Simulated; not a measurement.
LaN (rock salt, space group No. 225) at seven volumes, PBE in a plane-wave PAW code, scaled uniformly. One row is withheld.

| V (Å³/atom) | P (GPa) |
|---|---|
| 17.039 | 13.72 |
| 17.601 | 8.53 |
| 18.163 | 3.96 |
| 18.725 | 0.00 |
| 19.286 | ? |
| 19.848 | -6.33 |
| 20.410 | -8.83 |

Fit the shown pressures and predict the withheld one.

P = (3/2)B₀(x^(7/2) − x^(5/2))[1 + (3/4)(B′ − 4)(x − 1)] with x = (V₀/V)^(2/3). Least squares on the six rows gives V₀ = 18.729 Å³/atom, B₀ = 121 GPa, B′ = 3.81. At V = 19.286, x = 0.9807 and P = -3.35 GPa. The run itself gave -3.39 GPa.

Space group Fm-3m (rock salt). The start of the workflow was typed in or built on a structure type; the Crystallography Open Database files this formula in space group No. 225, but the cells were not matched. Whether it is the stable phase at ambient conditions was not checked. The PBE relaxation kept the symmetry of its start; its stability against distortions is not shown here. Spin–orbit coupling is left out wherever it is not named.

Potentials: the earlier of the program's two PAW sets.
